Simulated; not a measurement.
ZnS2 and its competing phases

Computed with an electronic-structure code, DFT PBE, scalar-relativistic, plane waves, PAW. All cells share a 420 eV cutoff and Γ-centred k meshes spaced at most about 0.3 Å⁻¹ (about 0.25 or finer for metals, 2π included). No spin polarisation.

The zero of energy is the elements' standard structures at the same level; no fitted shifts are applied.

Temperature and zero-point effects are left out. The reference form of S is held partly by dispersion forces, which this level lacks.

The competitors are the elements and 2 reference phases of this chemical system (from databases or known types: ZnS, ZnS2), relaxed at the same level; other known phases may be missing.

The candidate was reached from: random cell.

```yaml
crystal:
  lattice:
    - [3.90052, 0.00000, 0.00000]
    - [0.00000, 3.90052, 0.00000]
    - [0.00000, 0.00000, 3.61038]
  atoms:
    - { symbol: Zn, position: [0.00000, 0.00000, 0.50000] }
    - { symbol: S, position: [0.00000, 0.50000, 0.00000] }
    - { symbol: S, position: [0.50000, 0.00000, 0.00000] }
```

Q: Into what would it decompose?

A: Its formation energy is 0.210 eV/atom. The lowest competing mixture at this composition is this:

```csv
phase,space group,source,share of atoms,ΔE_f (eV/atom)
S,-,element,0.3333,-0.0011
ZnS,F-43m (No. 216),COD,0.6667,-0.822
```

The lowest database cell of S (-0.0011) lies slightly below the reference, hence the non-zero entry.

The mixture lies at -0.548 eV/atom, and the candidate lies 0.76 eV/atom above it. The candidate matches no cell in the subsets of the Crystallography Open Database and the Materials Project at hand. A phase this far over the hull is unlikely to be made.
